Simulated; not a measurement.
W (fcc (Cu type), space group No. 225) at seven volumes, LDA in a plane-wave PAW code, scaled uniformly. One row is withheld.

```csv
V (Å³/atom),P (GPa)
14.267,35.37
14.738,21.95
15.208,?
15.679,0.00
16.149,-8.76
16.619,-16.22
17.090,-22.62
```

Question: Fit the shown pressures and predict the withheld one.

Answer: Third-order Birch–Murnaghan: P = (3/2)B₀(x^(7/2) − x^(5/2))[1 + (3/4)(B′ − 4)(x − 1)] with x = (V₀/V)^(2/3). Least squares on the six rows gives V₀ = 15.680 Å³/atom, B₀ = 311.9 GPa, B′ = 3.93. At V = 15.208, x = 1.0206 and P = 10.12 GPa. The run itself gave 10.23 GPa.

Space group Fm-3m (fcc (Cu type)). The workflow started from an entry of the Crystallography Open Database (COD), which files this formula under 6 space groups. It is not the phase usual at ambient conditions (space group No. 229). The cell was relaxed with LDA under the symmetry of its start. At this level the phase is mechanically unstable. No spin polarisation was allowed. Spin–orbit coupling is left out wherever it is not named.

Potentials: the earlier of the program's two PAW sets. The files were generated under PBE; for other functionals the program regenerates the frozen cores, and for LDA and PBEsol the local potential too.
